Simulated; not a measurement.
BeS (zinc blende, F-43m) at seven volumes, DFT-LDA with PAW potentials, scaled uniformly. One row is withheld.

```tsv
V (Å³/atom)	P (GPa)	gap on the k-mesh (eV)
12.551	11.50	2.59
12.964	7.10	2.67
13.378	3.30	2.75
13.792	0.00	2.82
14.206	?	?
14.619	-5.33	2.95
15.033	-7.48	3.00
```

Fit the shown pressures and predict the withheld one.

P = (3/2)B₀(x^(7/2) − x^(5/2))[1 + (3/4)(B′ − 4)(x − 1)] with x = (V₀/V)^(2/3). Least squares on the six rows gives V₀ = 13.792 Å³/atom, B₀ = 102 GPa, B′ = 3.77. At V = 14.206, x = 0.9805 and P = -2.85 GPa. The run itself gave -2.86 GPa.

Do the same for the gap.

A parabola in y = ln(V/V₀) gives E_g = 2.82 + (2.3)y + (-2)y² eV; at y = 0.0296 that is 2.89 eV. The run gave 2.89 eV.

The cell was relaxed with LDA under the symmetry of its start; phonons on a q-mesh show no instability.

Potentials: the later of the program's two PAW sets.
